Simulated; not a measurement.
## Band structure of MgZr

```
Mg Zr
1.0
     1.53291    0.88502    5.52839
    -1.53291    0.88502    5.52839
     0.00000   -1.77005    5.52839
Mg Zr
1 1
Cartesian
  0.0000 0.0000 0.0000
  0.0000 0.0000 8.2926
```

Atoms are numbered in the order listed.

The cell is the one relaxed in the Materials Project (mp-1094479), not relaxed further here; entries there can be hypothetical.

Theory: DFT, PBEsol, all-electron LAPW, Dirac equation with spin-orbit coupling.

The runs use a Γ-centred 15×15×15 k mesh, Fermi–Dirac smearing of 0.05 eV, basis error target 0.25 meV/atom, no spin polarisation.

Points in fractions of the reciprocal vectors of this cell: Γ (0, 0, 0), T (0.5, 0.5, 0.5), H2 (0.816, 0.184, 0.5), H0 (0.5, -0.184, 0.184), L (0.5, 0, 0), S0 (0.342, -0.342, 0), S2 (0.658, 0, 0.342), F (0.5, 0, 0.5). The path joins them by straight lines in the order Γ–T–H2–H0–L–Γ–S0–S2–F; legs that retrace an earlier one aren't tabulated. Energies are in eV from the Fermi level.

**Question.** Is there a gap?

**Answer.** None at this level of theory (metallic, semimetallic, or a small gap that the functional closes).

**Question.** List the levels between -8 and 3 eV at the symmetry points.

**Answer.** 
Γ: -6.28 (×2), -2.65 (×2), -0.88 (×2), 1.35 (×2), 1.47 (×2)
T: -5.18 (×2), -4.47 (×2), -0.93 (×2), 1.36 (×2), 1.47 (×2)
H2: -1.10 (×2), -0.38 (×2), -0.35 (×2), 0.09 (×2), 0.75 (×2), 1.90 (×2)
H0: -1.10 (×2), -0.38 (×2), -0.35 (×2), 0.09 (×2), 0.75 (×2), 1.90 (×2)
L: -2.51 (×2), -1.90 (×2), -0.44 (×2), -0.25 (×2), 2.84 (×2)
S0: -0.95 (×2), -0.46 (×2), -0.33 (×2), 0.02 (×2), 0.64 (×2), 2.06 (×2)
S2: -0.95 (×2), -0.46 (×2), -0.33 (×2), 0.02 (×2), 0.64 (×2), 2.06 (×2)
F: -2.49 (×2), -1.99 (×2), -0.58 (×2), 0.54 (×2), 1.97 (×2), 2.93 (×2)

Run time: the run behind this (2 atoms in its input) took 22 min of wall time on one thread of Arm Neoverse N1, with a peak memory of 2 GiB. The command was `dft run input.yaml --threads 1 --pin off --max-ram 2048MiB --backend cpu --events-out ev --progress --plain --runs-dir out`. The host was shared with other jobs. The program was a development build.
